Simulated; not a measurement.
## ThAs in the WC-type structure

The computed numbers are results of PBEsol, scalar-relativistic (no spin polarisation) in a plane-wave PAW code at 420 eV, 10×10×8 k-mesh, Gaussian smearing of 0.05 eV; PAW files: the program's generated set soft_2.

```xyz
2
Lattice="3.9841 0.0000 0.0000 -1.9921 3.4503 0.0000 0.0000 0.0000 3.8528" Properties=species:S:1:pos:R:3 pbc="T T T"
Th    0.0000    0.0000    0.0000
As    1.9921    1.1501    1.9264
```

The start was a prototype's sites filled with these elements. The Crystallography Open Database lists the compound in space group Fm-3m (rock salt), so this is a trial structure.

The cell above was scaled in volume, and shape and atoms were relaxed at each volume within its symmetry. Energies are counted from the cell above.

The cell is relaxed to zero pressure at this level.

| V (Å³/atom) | ΔE (meV/atom) | P (GPa) |
| --- | --- | --- |
| 25.42 | 13.0 | 4.1 |
| 25.95 | 3.2 | 2.0 |
| 26.48 | 0.0 | 0.0 |
| 27.01 | 3.0 | -1.8 |
| 27.54 | 11.5 | -3.4 |

Question: What do the points give for the equilibrium volume, the bulk modulus and its pressure derivative (third-order Birch–Murnaghan)?

Answer: V0 = 26.48 Å³/atom, B0 = 93 GPa, B0′ = 3.7.

B0·V0 = 92.6 GPa × 26.48 Å³ = 15.30 eV/atom sets the scale: near the minimum ΔE ≈ ½ B0 V0 x², with x = V/V0 − 1, and a pressure of 0.9 GPa squeezes the volume by about 1 %. At the ends of the curve: x = −4.0 % predicts 12.2 meV/atom and the run gives 13.0; x = +4.0 % predicts 12.2 meV/atom and the run gives 11.5. The lopsidedness is anharmonic: atoms resist being pushed together more than being pulled apart.

No spin–orbit coupling, a notable omission for heavy elements. The cell is a metal with an odd number of electrons, and spin polarisation wasn't tried.

Wall times with 2 atoms in the input, where recorded: PBEsol fixed-volume relaxation (4 runs), 8.2 to 9.2 s each; PBEsol single point, 9.6 s. They ran on 4 threads of Arm Neoverse V1. Launch command: `dft run input.yaml --threads 4 --pin off --max-ram 4096MiB --backend cpu --events-out ev --progress --plain --runs-dir out`. This isn't a like-for-like benchmark. The hosts were shared with other jobs. The program was a development build.
